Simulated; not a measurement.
Consider the following.

TiCu:
Space group P4/nmm, origin choice 1 (No. 129); a = b = 3.1248 Å, c = 5.9176 Å, α = β = γ = 90.00°

```tsv
atom	site	symmetry	x	y	z
Ti	2c	4mm	0.0000	0.5000	0.3556
Cu	2c	4mm	0.5000	0.0000	0.1108
```

This is the PBE-relaxed structure.

**Question.** All from PBE (plane waves, PAW), unless another level is named. Give the density of states at the Fermi level.

**Answer.** 0.65 states/eV per atom (mean over ±0.08 eV).

**Question.** Give the formation energy from the elements (no fitted shifts).

**Answer.** -0.14 eV/atom.

The first step of the workflow began from a Materials Project structure, measured or hypothetical; the Crystallography Open Database files this formula in space group No. 129, but the cells were not matched. Whether it is the stable phase at ambient conditions was not checked. The PBE relaxation kept the symmetry of its start; of distortions, only those at the zone centre were tested. No spin polarisation was allowed. Axis ratios of metals converge slowly with the k-mesh, so a and c are less sure than the volume. The references are the lowest solids computed at this level, not always the standard phases.

Potentials: the later of the program's two PAW sets.
